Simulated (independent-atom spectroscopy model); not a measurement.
Simulated: specular X-ray reflectivity by Parratt recursion with Névot-Croce roughness and Henke factors; no beam divergence or background; θ is the grazing angle of incidence, not 2θ. Photon energy 17479.3 eV (λ = 0.7093 Å).

Question: A film of CoSi₂ lies on SiO₂ (density 2.2 g/cm³, roughness 0.91 nm). What thickness, density and surface roughness give this curve?

(θ (°), log₁₀ R): (0.090, -0.02), (0.130, -0.20), (0.170, -0.83), (0.210, -2.30), (0.250, -2.08), (0.290, -2.21), (0.330, -2.90), (0.370, -3.52), (0.410, -3.20), (0.450, -3.38), (0.490, -4.02), (0.530, -4.40), (0.570, -4.19), (0.610, -4.38), (0.650, -4.93), (0.690, -5.27), (0.730, -5.16), (0.770, -5.35), (0.810, -5.83), (0.850, -6.17), (0.890, -6.16), (0.930, -6.36), (0.970, -6.78), (1.010, -7.12), (1.050, -7.22), (1.090, -7.43), (1.130, -7.81), (1.170, -8.15), (1.210, -8.34), (1.250, -8.58), (1.290, -8.93)

Answer: The curve was made with thickness 12.3 nm, density 4.52 g/cm³ and roughness 0.75 nm. In a fit the fringe spacing fixes the thickness, the fringe contrast, and the critical angle where the film's is the higher one, the density, and the decay at high angle the roughness. Three successive clear minima on this grid, from 0.37° to 0.69°, give λ/(2Δsin θ) ≈ 13 nm without a refraction correction.
